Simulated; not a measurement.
HfSiO4, first-principles data

HfSiO4:
```
HfSiO4
1.0
   -3.32265     3.32265     3.00712
    3.32265    -3.32265     3.00712
    3.32265     3.32265    -3.00712
Hf Si O
2 2 8
Direct
  0.00000   0.00000   0.00000
  0.75000   0.25000   0.50000
  0.25000   0.75000   0.50000
  0.50000   0.50000   0.00000
  0.13473   0.31893   0.81581
  0.06893   0.75312   0.68419
  0.50312   0.31893   0.18419
  0.06893   0.38473   0.31581
  0.61527   0.93107   0.68419
  0.68107   0.86527   0.18419
  0.24688   0.93107   0.31581
  0.68107   0.49688   0.81581
```

Space group I4_1/amd (No. 141); conventional cell a = b = 6.645 Å, c = 6.014 Å, α = β = γ = 90.00°.

Method: the unnamed program at the PBE level (PAW). The cell and atoms are relaxed at this level. Other levels are named where they apply.

### Cell and energy

| Property | Value |
|---|---|
| Volume per atom | 11.07 Å³ |
| Density | 6.77 g/cm³ |
| Formation energy from the elements (no fitted shifts) | -3.12 eV/atom |

### Electronic structure

| Quantity | Value |
|---|---|
| Band gap | 5.31 eV (indirect) |
| Valence-band maximum | on the Γ–Z line, 14 % of the way from Γ |
| Conduction-band minimum | off the standard path, at k = (0.229, 0.229, 0.208) in fractions of the reciprocal vectors |
| Smallest direct gap on the standard path | 5.64 eV |

The PBE relaxation kept the symmetry of its start. No spin polarisation was allowed. The references are the lowest solids computed at this level, not always the standard phases (solids in place of the gases). Spin–orbit coupling is left out wherever it is not named.

Potentials: the later of the program's two PAW sets.
